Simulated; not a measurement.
ZnS:
Space group P6₃mc (No. 186); a = b = 3.808 Å, c = 12.468 Å, α = β = 90.00°, γ = 120.00°

| atom | site | symmetry | x | y | z |
|---|---|---|---|---|---|
| Zn | 2b | 3m. | 0.3333 | 0.6667 | 0.2501 |
| Zn | 2a | 3m. | 0.0000 | 0.0000 | 0.0001 |
| S | 2b | 3m. | 0.3333 | 0.6667 | 0.4376 |
| S | 2a | 3m. | 0.0000 | 0.0000 | 0.1872 |

Relaxed at zero pressure with r²SCAN (plane waves, PAW).

Q: The volume is raised by 9 % and shape and atoms relax at that volume. What pressure results, and how do the axes share the change?

A: -5.6 GPa; a 3.0 %, b 3.0 %, c 2.8 %; the energy rises by 33 meV/atom.

Q: The gap sampled on the k-mesh is 2.74 eV before. And after?

A: 2.35 eV.

Q: Give the new structure.

A: 
Space group P6₃mc (No. 186); a = 3.9210 Å, b = 3.9210 Å, c = 12.8200 Å, α = 90.00°, β = 90.00°, γ = 120.00°

| atom | site | symmetry | x | y | z |
|---|---|---|---|---|---|
| Zn | 2b | 3m. | 0.3333 | 0.6667 | 0.2500 |
| Zn | 2a | 3m. | 0.0000 | 0.0000 | 0.0000 |
| S | 2b | 3m. | 0.3333 | 0.6667 | 0.4377 |
| S | 2a | 3m. | 0.0000 | 0.0000 | 0.1873 |

The phase is kept; no other phase was compared at this pressure.

Space group P6_3mc (4H polytype). The r²SCAN relaxation kept the symmetry of its start.

Potentials: the later of the program's two PAW sets.
